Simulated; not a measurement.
MoN4Si2:
```xyz
7
Lattice="2.9096 0.0000 0.0000 -1.4548 2.5198 0.0000 0.0000 0.0000 40.0000" Properties=species:S:1:pos:R:3 pbc="T T F"
N      0.0000     1.6798    16.4978
Si     1.4548     0.8399    17.0059
N      1.4548     0.8399    18.7538
Mo     0.0000     0.0000    20.0000
N      1.4548     0.8399    21.2462
Si     1.4548     0.8399    22.9941
N      0.0000     1.6798    23.5022
```
The layer is periodic in x and y and isolated along z.

Relaxed with PBE. Independent particles, no excitons; A = (ω/c) L ε₂ for a thin sheet at normal incidence, 0.1 eV broadening.

Task: Tabulate the absorbance from plane-wave PAW PBE.

Result: 

```
E (eV)  A xx (%)
------  --------
0.2          0.0
0.4          0.0
0.6          0.0
0.8          0.0
1.0          0.0
1.2          0.0
1.4          0.0
1.6          0.0
1.8          0.0
2.0          1.3
2.2          5.0
2.4          4.9
2.6          5.4
2.8         14.2
3.0         12.8
3.2         12.7
3.4         13.7
3.6         15.8
3.8         22.0
4.0         34.1
4.2         11.0
4.4          7.7
4.6          5.2
4.8          2.6
5.0          8.4
5.2         16.0
5.4         15.1
5.6         21.9
5.8         30.4
6.0         27.5
6.2         36.7
6.4         20.4
6.6         33.0
6.8         31.8
7.0         23.3
7.2         17.4
7.4         14.2
7.6         16.9
7.8         25.1
8.0         34.6
```

Space group P-6m2 (MA2Z4 (prismatic core, outer Z over the empty site)-type). The layer was typed in or built on a layer type; whether it exists free-standing was not checked. The PBE relaxation kept the symmetry of its start; whether a distortion lowers the energy is not shown. The run is not spin-polarised.

Potentials: the later of the program's two PAW sets.
